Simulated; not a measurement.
## CsCl-type CmTe

The computed numbers are results of PBE with spin–orbit coupling (two-component spinors) in a plane-wave PAW code at 420 eV, Γ-centred 10×10×10 mesh, 0.05 eV Gaussian smearing; PAW files: the program's generated set soft_2.

```
Cm Te
1.0
     3.82302    0.00000    0.00000
     0.00000    3.82302    0.00000
     0.00000    0.00000    3.82302
Cm Te
1 1
Direct
  0.00000 0.00000 0.00000
  0.50000 0.50000 0.50000
```

This is a trial structure: such lanthanide and actinide compounds mostly take the rock-salt structure.

Magnetic state: ferromagnetic, site spin moments Cm 5.97 μB, along [001] (Cartesian), which lowers the symmetry.

Cell and atoms are those of this level's equilibrium.

The cell has space group Pm-3m (read at 0.01 Å). In it the stress is 0.02, 0.02, -0.05, 0.00, 0.00, 0.00 GPa and the largest force component 0.000 eV/Å. Each change below starts from this cell, without further relaxation. Stress is in GPa, positive in compression, in the order xx, yy, zz, yz, xz, xy; energies are counted from the cell above and are free energies with the smearing's entropy, which match forces and stress in a metal.

What happens when atom 2 (Te) is moved by 0.02 Å along y?

The energy changes by 0.5 meV per cell, and the force on it along the shift is -0.0494 eV/Å (−F/u = 2.47 eV/Å²). Stress: 0.03, 0.03, -0.04, 0.00, 0.00, 0.00.
```tsv
atom	Fx (eV/Å)	Fy	Fz
Cm1	0.000	0.049	0.000
Te2	0.000	-0.049	0.000
```

A single strain component, atoms carried along, gave the stress 0.06, 0.06, 0.08, 0.00, 0.00, -0.98. Which component, and about how large?

An engineering strain of 3 % in xy; the energy changes by 5.2 meV per cell.

Without a U the 5f levels of Cm lie too near the Fermi level, so their share of the states there, and what hangs on it, is overstated. Site moments are of spin, integrated over Gaussian weights of 0.5 Å, which gives about a tenth less on f atoms than spheres do. No antiparallel order was tried.

The open shells may stand above their lowest state.

Timing: 3 timed runs behind this (inputs of 2 atoms) needed 31 to 36 s of wall time each, on 4 threads (processor not recorded). The program was a development build.
